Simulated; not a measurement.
LaGe$_{2}$Ru$_{2}$:
```cif
data_Ge2LaRu2
_chemical_formula_sum 'La1 Ge2 Ru2'
_space_group_name_H-M_alt 'P 1'
_space_group_IT_number 1
_cell_length_a 5.94368
_cell_length_b 5.94368
_cell_length_c 5.94368
_cell_angle_alpha 137.326
_cell_angle_beta 137.326
_cell_angle_gamma 61.937
loop_
_space_group_symop_operation_xyz
  'x, y, z'
loop_
_atom_site_label
_atom_site_type_symbol
_atom_site_fract_x
_atom_site_fract_y
_atom_site_fract_z
_atom_site_occupancy
La1 La 0.00000 0.00000 0.00000 1
Ge1 Ge 0.63578 0.63578 0.00000 1
Ge2 Ge 0.36422 0.36422 0.00000 1
Ru1 Ru 0.25000 0.75000 0.50000 1
Ru2 Ru 0.75000 0.25000 0.50000 1
```

Relaxed with DFT-PBE with PAW potentials. Indices refer to the conventional cell of I4/mmm, a = 4.3252 Å, b = 4.3252 Å, c = 10.1929 Å, α = 90.00°, β = 90.00°, γ = 90.00°.

**Question.** Simulate the powder diffraction pattern (Ag Kα, λ = 0.560885 Å; lines above 1 %) up to 2θ = 30°.

**Answer.** Simulated powder pattern, Ag Kα, λ = 0.560885 Å (kinematic, ideal powder, no thermal factors, no anomalous dispersion; the 30 strongest lines at most, above 1 %, up to 2θ = 30°):

```json
[
 {"2θ (°)": "6.31", "d (Å)": "5.096", "I/Imax (%)": "11", "hkl": "(002)"},
 {"2θ (°)": "8.08", "d (Å)": "3.982", "I/Imax (%)": "3.1", "hkl": "(101)"},
 {"2θ (°)": "10.52", "d (Å)": "3.058", "I/Imax (%)": "4.2", "hkl": "(110)"},
 {"2θ (°)": "12.05", "d (Å)": "2.672", "I/Imax (%)": "69", "hkl": "(103)"},
 {"2θ (°)": "12.28", "d (Å)": "2.622", "I/Imax (%)": "100", "hkl": "(112)"},
 {"2θ (°)": "12.64", "d (Å)": "2.548", "I/Imax (%)": "8.6", "hkl": "(004)"},
 {"2θ (°)": "14.90", "d (Å)": "2.163", "I/Imax (%)": "70", "hkl": "(200)"},
 {"2θ (°)": "16.20", "d (Å)": "1.991", "I/Imax (%)": "4.0", "hkl": "(202)"},
 {"2θ (°)": "16.47", "d (Å)": "1.958", "I/Imax (%)": "21", "hkl": "(114)"},
 {"2θ (°)": "17.50", "d (Å)": "1.844", "I/Imax (%)": "15", "hkl": "(105)"},
 {"2θ (°)": "19.21", "d (Å)": "1.681", "I/Imax (%)": "39", "hkl": "(213)"},
 {"2θ (°)": "19.59", "d (Å)": "1.649", "I/Imax (%)": "10.0", "hkl": "(204)"},
 {"2θ (°)": "21.13", "d (Å)": "1.529", "I/Imax (%)": "26", "hkl": "(220)"},
 {"2θ (°)": "21.77", "d (Å)": "1.485", "I/Imax (%)": "31", "hkl": "(116)"},
 {"2θ (°)": "22.08", "d (Å)": "1.465", "I/Imax (%)": "1.5", "hkl": "(222)"},
 {"2θ (°)": "23.06", "d (Å)": "1.403", "I/Imax (%)": "13", "hkl": "(215)"},
 {"2θ (°)": "23.66", "d (Å)": "1.368", "I/Imax (%)": "1.0", "hkl": "(310)"},
 {"2θ (°)": "24.40", "d (Å)": "1.327", "I/Imax (%)": "9.4", "hkl": "(303)"},
 {"2θ (°)": "24.51", "d (Å)": "1.321", "I/Imax (%)": "28", "hkl": "(312)"},
 {"2θ (°)": "24.70", "d (Å)": "1.311", "I/Imax (%)": "5.0", "hkl": "(224)"},
 {"2θ (°)": "25.43", "d (Å)": "1.274", "I/Imax (%)": "6.6", "hkl": "(008)"},
 {"2θ (°)": "26.91", "d (Å)": "1.205", "I/Imax (%)": "9.0", "hkl": "(314)"},
 {"2θ (°)": "27.57", "d (Å)": "1.177", "I/Imax (%)": "3.8", "hkl": "(305)"},
 {"2θ (°)": "28.71", "d (Å)": "1.131", "I/Imax (%)": "11", "hkl": "(323)"},
 {"2θ (°)": "29.60", "d (Å)": "1.098", "I/Imax (%)": "16", "hkl": "(208)"}
]
```

The workflow started from a Materials Project entry (that database holds measured and hypothetical structures alike); the Crystallography Open Database copy checked does not list it. Whether it is the stable phase at ambient conditions was not checked. The cell was relaxed with PBE under the symmetry of its start; of distortions, only those at the zone centre were tested. The run is not spin-polarised. Scalar-relativistic: spin–orbit coupling is off unless named, which matters more the heavier the elements.

Potentials: the later of the program's two PAW sets.
